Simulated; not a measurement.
PbS (rock salt, Fm-3m) under volume change, the unnamed program at the PBE level (PAW), scaled uniformly.

```csv
V (Å³/atom),E − E(relaxed) (meV/atom),P (GPa),gap on the k-mesh (eV)
24.676,42.8,6.11,0.13
25.490,…,…,…
26.303,4.3,1.72,0.39
27.117,0.0,0.00,0.49
27.930,3.8,-1.46,0.58
28.744,…,…,…
29.557,31.0,-3.77,0.74
```

Fill in the missing entries.


- 25.490, E − E(relaxed) (meV/atom): 18.0
- 25.490, P (GPa): 3.74
- 25.490, gap on the k-mesh (eV): 0.27
- 28.744, E − E(relaxed) (meV/atom): 14.5
- 28.744, P (GPa): -2.71
- 28.744, gap on the k-mesh (eV): 0.67

What does a third-order Birch–Murnaghan fit give for V₀, B₀ and B′?

V₀ = 27.12 Å³/atom, B₀ = 52.8 GPa, B′ = 4.3.

How does the gap respond to pressure near equilibrium?

dE_g/d ln V ≈ 3.3 eV, so dE_g/dP = −(dE_g/d ln V)/B₀ ≈ -62 meV/GPa (for the gap sampled on this mesh).

Symmetry was held in the PBE relaxation; of distortions, only those at the zone centre were tested. Scalar-relativistic: spin–orbit coupling is off unless named, which matters more the heavier the elements.

Potentials: the later of the program's two PAW sets.
